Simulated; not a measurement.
Consider the following.

BeSnN2:
```xyz
4
Lattice="1.6455 0.9500 5.2547 -1.6455 0.9500 5.2547 0.0000 -1.9001 5.2547" Properties=species:S:1:pos:R:3 pbc="T T T"
Sn     0.0000     0.0000     7.8821
Be     0.0000     0.0000     0.0000
N      0.0000     0.0000    14.2348
N      0.0000     0.0000     1.5294
```

This is the PBEsol-relaxed structure. x, y and z are the axes in which the lattice vectors are written.

All from plane-wave PAW PBEsol, unless another level is named. Give the bulk modulus (Birch–Murnaghan fit).

152 GPa.

Predict the elastic constants (relaxed ions, GPa).

C11 = 258, C12 = 79.9, C13 = 80.0, C14 = -0.4, C33 = 460, C44 = -0.8.

Give the highest zone-centre frequency (without LO–TO term).

1269 cm⁻¹.

Space group R-3m. The start of the workflow was typed in or built on a structure type; neither database checked (COD, Materials Project) lists it. Its standing as an ambient phase is unchecked. The cell was relaxed with PBEsol under the symmetry of its start; of distortions, only those at the zone centre were tested. Scalar-relativistic: spin–orbit coupling is off unless named, which matters more the heavier the elements.

Potentials: the earlier of the program's two PAW sets. The files were generated under PBE; for other functionals the program regenerates the frozen cores, and for LDA and PBEsol the local potential too.
